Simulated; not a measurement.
Input:

Mg2Si:
```xyz
3
Lattice="0.0000 3.1686 3.1686 3.1686 0.0000 3.1686 3.1686 3.1686 0.0000" Properties=species:S:1:pos:R:3 pbc="T T T"
Si     0.0000     0.0000     0.0000
Mg     1.5843     1.5843     1.5843
Mg     4.7528     4.7528     4.7528
```

This is the HSE06-relaxed structure.

**Question.** All from HSE06 in a plane-wave PAW code, unless another level is named. Estimate the smallest direct gap on the standard path.

**Answer.** 2.54 eV.

**Question.** And the band gap?

**Answer.** 0.56 eV (indirect).

**Question.** And the conduction-band minimum?

**Answer.** at X (3 equivalent valleys).

**Question.** Predict the valence-band maximum.

**Answer.** at Γ.

Space group Fm-3m (fluorite or antifluorite type). The cell was relaxed with HSE06 under the symmetry of its start. The hybrid was solved on a coarse mesh, the path and, where they were found, the r²SCAN edge points; its band edges are the extreme levels among these.

Potentials: the later of the program's two PAW sets.
